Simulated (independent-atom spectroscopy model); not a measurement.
## Sc₅In₄Co₂: ion backscattering

Material: Sc₅In₄Co₂, density 6.041 g/cm³ (from a DFT-relaxed cell). Calculated for a thin film: kinematic factor at the mean atomic weight, Rutherford cross section in the laboratory frame with L'Ecuyer screening, area = atoms × cross section. Energy loss, isotope splitting and nuclear resonances are left out, resolution is ideal, and atoms about as light as the ion give no peak.

Input settings:

```yaml
task: "rbs"
elements: ["Sc", "In", "Co"]
counts: [5, 4, 2]
density: 6.041   # g/cm^3
ion: "H"
ion_energy: 0.2   # MeV
scattering_angle: 120   # deg
```

Conditions: 0.2 MeV ¹H ions, scattering angle 120°.

```
energy (keV)  assignment  relative intensity  kinematic factor  cross section (b/sr)
       187.0          Sc                23.7            0.9350                  25.0
       190.0          Co                15.6            0.9500                  41.1
       194.8          In               100.0            0.9740                   132
```
